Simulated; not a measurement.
Input:

IrO$_{2}$:
```
CELL_PARAMETERS angstrom
      4.48685     0.00000     0.00000
      0.00000     4.48685     0.00000
      0.00000     0.00000     3.16239
ATOMIC_POSITIONS crystal
  Ir 0.50000 0.50000 0.50000
  Ir 0.00000 0.00000 0.00000
  O  0.69128 0.69128 0.00000
  O  0.30872 0.30872 0.00000
  O  0.80872 0.19128 0.50000
  O  0.19128 0.80872 0.50000
```

This is the r²SCAN-relaxed structure.

Question: All from plane-wave PAW r²SCAN, unless another level is named. Give the bulk modulus (Birch–Murnaghan fit).

Answer: 2900 kbar.

Question: Next, the highest zone-centre frequency?

Answer: 93.3 meV.

Space group P4_2/mnm (rutile). Symmetry was held in the r²SCAN relaxation. No spin polarisation was allowed. Spin–orbit coupling is left out wherever it is not named.

Potentials: the earlier of the program's two PAW sets. The files were generated under PBE; for other functionals the program regenerates the frozen cores, and for LDA and PBEsol the local potential too.
